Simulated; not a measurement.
Zn:
Space group Fd-3m, origin choice 1 (No. 227); a = b = c = 5.653 Å, α = β = γ = 90.00°

```csv
atom,site,symmetry,x,y,z
Zn,8b,-43m,0.5000,0.5000,0.5000
```
(The calculation used a cell of 2 atoms; values per cell refer to that cell.)

Relaxed with PBEsol.

**Question.** Decompose the optical modes at the zone centre into irreducible representations, and say which are infrared and Raman allowed.

**Answer.** Point group m-3m: Γ_opt = T2g. Infrared: none. Raman: T2g.

**Question.** Assign frequencies (DFPT, PBEsol (plane waves, PAW)).

**Answer.** T2g 174 cm⁻¹.

The start of the workflow was typed in or built on a structure type; neither database checked (COD, Materials Project) lists it. It is not the phase usual at ambient conditions (space group No. 194). The PBEsol relaxation kept the symmetry of its start. At this level the phase is mechanically unstable. As this level gives no gap, phonon frequencies hold no LO–TO term and depend on the k-mesh and smearing (Fermi–Dirac, 0.1 eV here).

Potentials: the earlier of the program's two PAW sets. The files were generated under PBE; for other functionals the program regenerates the frozen cores, and for LDA and PBEsol the local potential too.
